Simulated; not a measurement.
Problem. Each is relaxed and computed with plane-wave PAW PBEsol. Which is the only one with a gap?
(A) Ti3Sb, A15 (Cr3Si type)
(B) Sb3Rh, Im-3 (Rh on 8c, Sb on 24g)
(C) SbTeOs, P2_1/c (Sb on 4e, Te on 4e, Os on 4e)
(D) PrSb, rock salt

Solution. C, SbTeOs, P2_1/c (Sb on 4e, Te on 4e, Os on 4e). SbTeOs: gap 0.92 eV (indirect); Ti3Sb: metal; Sb3Rh: metal; PrSb: metal. Caveat: open 4f shells can settle in a state that is not the lowest. Spin orders computed, not proven ground states: PrSb, rock salt ferromagnetic. Standing as an ambient phase not checked: SbTeOs, P2_1/c (Sb on 4e, Te on 4e, Os on 4e); Ti3Sb, A15 (Cr3Si type); Sb3Rh, Im-3 (Rh on 8c, Sb on 24g); PrSb, rock salt. All cells were relaxed under the symmetry of their starts (and spin orders); stability against distortions was not tested throughout. Rows with no word on spin ran without spin polarisation. No Hubbard U is applied. Spin–orbit coupling is left out wherever it is not named.

Potentials: the later of the program's two PAW sets.
